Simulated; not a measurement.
```cif
data_Ru2
_chemical_formula_sum 'Ru2'
_space_group_name_H-M_alt 'Im-3m'
_space_group_IT_number 229
_space_group_name_Hall '-I 4 2 3'
_cell_length_a 3.01818
_cell_length_b 3.01818
_cell_length_c 3.01818
_cell_angle_alpha 90.000
_cell_angle_beta 90.000
_cell_angle_gamma 90.000
loop_
_atom_site_label
_atom_site_type_symbol
_atom_site_symmetry_multiplicity
_atom_site_Wyckoff_symbol
_atom_site_fract_x
_atom_site_fract_y
_atom_site_fract_z
_atom_site_occupancy
Ru1 Ru 2 a 0.00000 0.00000 0.00000 1
```

Question: Decompose the zone-centre vibrations into irreducible representations and say which are IR or Raman active.

Answer: Point group m-3m, 1 atom in the primitive cell, 3 modes. Γ = T1u. Acoustic: T1u. IR active: none. Raman active: none. Silent: none. (Labels as in phonopy's character tables, standard setting.)

Question: Can this crystal be polar, piezoelectric or chiral, and how many independent tensor components has it?

Answer: 
| Property | Result |
|---|---|
| Point group | m-3m |
| Centre of inversion | yes |
| Chiral (Sohncke) group | no |
| Spontaneous polarisation | forbidden |
| Dielectric tensor | 1 independent; non-zero ε11, ε22, ε33 |
| Piezoelectric tensor | all zero |
| Elastic tensor | 3 independent; non-zero C11, C12, C13, C22, C23, C33, C44, C55, C66 |

(Cartesian frame: a along x, b in the xy plane; Voigt indices.)

Relaxed structure: PBEsol, not spin-polarised, no dispersion term. The cell is a decorated prototype, which may or may not be a known phase. Analysis: spglib and pymatgen, 0.01 Å.
